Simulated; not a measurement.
Data:

MgTe:
```
CELL_PARAMETERS angstrom
      4.17903     0.00000     0.00000
     -2.08951     3.61914     0.00000
      0.00000     0.00000     6.81447
ATOMIC_POSITIONS crystal
  Mg 0.00000 0.00000 0.50000
  Mg 0.00000 0.00000 0.00000
  Te 0.33333 0.66667 0.25000
  Te 0.66667 0.33333 0.75000
```

This is the PBEsol-relaxed structure. Tensor components refer to the Cartesian frame of this cell.

**Question.** All from PBEsol in a plane-wave PAW code, unless another level is named. Give the Debye temperature from the elastic constants.

**Answer.** 245 K.

**Question.** And the elastic constants (relaxed ions, GPa)?

**Answer.** C11 = 81.7, C12 = 37.9, C13 = 28.5, C33 = 96.2, C44 = 20.7.

Space group P6_3/mmc (NiAs type). The first step of the workflow began from a Materials Project structure, measured or hypothetical; the Crystallography Open Database copy checked does not list it. COD files the formula under space group No. 186. Whether it is the stable phase at ambient conditions was not checked. The PBEsol relaxation kept the symmetry of its start; its stability against distortions is not shown here. Spin–orbit coupling is left out wherever it is not named.

Potentials: the later of the program's two PAW sets.
